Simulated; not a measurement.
MgO in space group P3m1 (No. 156; Pearson symbol hP12) at seven volumes, plane-wave PAW LDA, shape and atoms relaxed at each. One row is withheld.

```tsv
V (Å³/atom)	P (GPa)	gap on the k-mesh (eV)
10.459	14.31	4.08
10.804	8.92	3.96
11.149	4.15	3.81
11.493	-0.01	3.66
11.838	?	?
12.183	-6.69	3.36
12.528	-9.36	3.22
```

### Question
Fit the shown pressures and predict the withheld one.

### Answer
P = (3/2)B₀(x^(7/2) − x^(5/2))[1 + (3/4)(B′ − 4)(x − 1)] with x = (V₀/V)^(2/3). Least squares on the six rows gives V₀ = 11.496 Å³/atom, B₀ = 128 GPa, B′ = 3.66. At V = 11.838, x = 0.9806 and P = -3.56 GPa. The run itself gave -3.60 GPa.

### Question
Do the same for the gap.

### Answer
A parabola in y = ln(V/V₀) gives E_g = 3.66 + (-4.9)y + (-4)y² eV; at y = 0.0293 that is 3.52 eV. The run gave 3.51 eV.

The workflow started from a Materials Project entry (that database holds measured and hypothetical structures alike); the Crystallography Open Database copy checked does not list it. It is not the phase usual at ambient conditions (space group No. 225). The LDA relaxation kept the symmetry of its start; phonons on a q-mesh show no instability.

Potentials: the later of the program's two PAW sets.
